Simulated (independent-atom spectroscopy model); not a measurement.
**Ion backscattering of NaFe₂PbF₉**

Material: NaFe₂PbF₉, density 4.718 g/cm³ (from a DFT-relaxed cell). Calculated for a thin film: kinematic factor at the mean atomic weight, Rutherford cross section in the laboratory frame with L'Ecuyer screening, area = atoms × cross section. Energy loss, isotope splitting and nuclear resonances are left out, resolution is ideal, and atoms about as light as the ion give no peak.

Conditions: 2 MeV ⁴He ions, scattering angle 150°.

```
energy (keV)  assignment  relative intensity  kinematic factor  cross section (b/sr)
         900           F                10.2            0.4498                 0.111
        1037          Na                 1.7            0.5185                 0.170
        1530          Fe                20.2            0.7649                 0.993
        1861          Pb               100.0            0.9304                  9.83
```
